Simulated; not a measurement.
Yb₂Sn:
```
CELL_PARAMETERS angstrom
      5.32394     0.00000     0.00000
     -2.66197     4.61067     0.00000
      0.00000     0.00000     6.84443
ATOMIC_POSITIONS crystal
  Yb 0.00000 0.00000 0.00000
  Yb 0.00000 0.00000 0.50000
  Yb 0.33333 0.66667 0.75000
  Yb 0.66667 0.33333 0.25000
  Sn 0.33333 0.66667 0.25000
  Sn 0.66667 0.33333 0.75000
```

Relaxed with r²SCAN. Special points in fractions of this cell's reciprocal vectors: Γ (0.000, 0.000, 0.000); M (0.500, 0.000, 0.000); K (0.333, 0.333, 0.000); A (0.000, 0.000, 0.500); L (0.500, 0.000, 0.500); H (0.333, 0.333, 0.500).

**Question.** List the band energies nearest the Fermi level at these points for plane-wave PAW r²SCAN.

**Answer.** In eV from the Fermi level; about four levels below and three above (degenerate sets whole), none deeper than 8.9 eV; points with the same levels are listed once.

```tsv
k	below	above
Γ	-0.24 -0.24 -0.24 -0.23 -0.12 -0.12	0.00 0.52 0.52
M	-0.19 -0.19 -0.16 -0.08	1.24 1.31 1.68
K	-0.19 -0.19 -0.13 -0.05	0.65 1.58 1.58
A	-0.23 -0.23 -0.23 -0.23 -0.21 -0.21	1.10 1.10 1.10 1.10
L	-0.20 -0.20 -0.18 -0.18	0.62 0.62 1.71 1.71
H	-0.22 -0.22 -0.22 -0.22 -0.22 -0.22 -0.14 -0.14	1.25 1.25 1.79 1.79
```

Space group P6_3/mmc. The workflow started from an entry of the Crystallography Open Database (COD). Its standing as an ambient phase is unchecked. Symmetry was held in the r²SCAN relaxation; its stability against distortions is not shown here. The workflow began spin-polarised and lost its moments. The 4f shell is in the valence. No Hubbard U is applied. Spin–orbit coupling is left out wherever it is not named.

Potentials: the later of the program's two PAW sets.
